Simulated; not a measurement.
# YAl2N3 and its competing phases

Theory: DFT PBE, scalar-relativistic, plane waves, PAW. All cells share a 420 eV cutoff and Γ-centred k meshes spaced about 0.3 Å⁻¹ or finer (0.25 for metals, 2π included). No spin polarisation.

Formation energies are uncorrected and refer to the elements' standard structures at the same level (N₂ as a molecule).

All energies are static (0 K, no zero-point motion).

The competitors are the elements and 11 reference phases of this chemical system (from databases or known types, among them AlN, Y2Al, Y2AlN3, Y3Al, Y3Al2, Y5Al3, YAl, YAl2), relaxed at the same level; other known phases may be missing.

The candidate was reached from: a cell proposed by chemical analogy.

```
CELL_PARAMETERS angstrom
5.09117 -2.89000 0.00000
5.09117 2.89000 0.00000
0.00000 0.00000 5.15408
ATOMIC_POSITIONS crystal
Y 0.30774 0.69226 0.96486
Y 0.69226 0.30774 0.46486
Al 0.00999 0.34056 0.98966
Al 0.65944 0.99001 0.98966
Al 0.99001 0.65944 0.48966
Al 0.34056 0.00999 0.48966
N 0.05462 0.33166 0.35540
N 0.66834 0.94538 0.35540
N 0.94538 0.66834 0.85540
N 0.33166 0.05462 0.85540
N 0.29100 0.70900 0.43303
N 0.70900 0.29100 0.93303
```

Task: Is it stable, and against what?

Result: Not stable. Its formation energy is -1.386 eV/atom. The lowest competing mixture at this composition is this:

| phase | space group | source | share of atoms | ΔE_f (eV/atom) |
| --- | --- | --- | --- | --- |
| AlN | P6_3mc (No. 186) | COD | 0.6667 | -1.368 |
| YN | Fm-3m (No. 225) | textbook type | 0.3333 | -1.699 |

The mixture lies at -1.478 eV/atom, and the candidate lies 92 meV/atom above it. The same end was reached from a Materials Project cell. It is metastable at best. Phonons aren't part of this comparison.
